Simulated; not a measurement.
Si2Ni:
```xyz
3
Lattice="4.2092 0.0000 0.0000 -2.1046 3.6453 0.0000 0.0000 0.0000 2.4617" Properties=species:S:1:pos:R:3 pbc="T T T"
Ni     0.0000     0.0000     0.0000
Si     0.0000     2.4302     1.2308
Si     2.1046     1.2151     1.2308
```

Relaxed with r²SCAN+D4. Special points in fractions of this cell's reciprocal vectors: Γ (0.000, 0.000, 0.000); M (0.500, 0.000, 0.000); K (0.333, 0.333, 0.000); A (0.000, 0.000, 0.500); L (0.500, 0.000, 0.500); H (0.333, 0.333, 0.500).

**Question.** List the band energies nearest the Fermi level at these points for r²SCAN+D4 (plane waves, PAW).

**Answer.** In eV from the Fermi level; about four levels below and three above (degenerate sets whole), none deeper than 8.9 eV; points with the same levels are listed once.

| k | below | above |
|---|---|---|
| Γ ↑ | -1.02 -1.02 -0.10 -0.10 | 2.94 8.67 9.96 |
| M ↑ | -2.40 -1.08 -1.04 -0.61 | 4.51 5.49 5.54 |
| K ↑ | -2.53 -2.53 -1.06 -1.06 | 1.79 1.82 1.82 |
| A ↑ | -0.50 -0.50 -0.50 -0.01 | 3.59 5.19 5.19 |
| L ↑ | -4.29 -1.70 -1.66 -0.99 | 0.02 0.64 1.10 |
| H ↑ | -1.38 -1.38 -1.20 -1.20 | 1.77 5.10 7.00 7.00 |
| Γ ↓ | -1.10 -1.10 -0.19 -0.19 | 2.89 8.64 9.92 |
| M ↓ | -2.47 -1.16 -1.11 -0.70 | 4.48 5.48 5.50 |
| K ↓ | -2.59 -2.59 -1.14 -1.14 | 1.76 1.78 1.78 |
| A ↓ | -0.54 -0.54 -0.53 -0.16 | 3.56 5.16 5.16 |
| L ↓ | -1.79 -1.75 -1.07 -0.10 | 0.57 1.09 1.78 |
| H ↓ | -1.47 -1.47 -1.27 -1.27 | 1.69 5.07 6.98 6.98 |

Space group P6/mmm. The cell is a constructed one: a structure type filled with these elements; neither database checked (COD, Materials Project) lists it. It is not the phase usual at ambient conditions (space group No. 225). The cell was relaxed with r²SCAN+D4 under the symmetry of its start; whether a distortion lowers the energy is not shown. The run is spin-polarised and ended with a small net moment of about 0.09 μB per cell, with ↓ the majority spin; whether this is the lowest magnetic state is not shown. The cell computed holds one magnetic atom, so no antiferromagnetic order was within reach. Other orbital occupations within this spin state were not tried.

Potentials: the later of the program's two PAW sets.
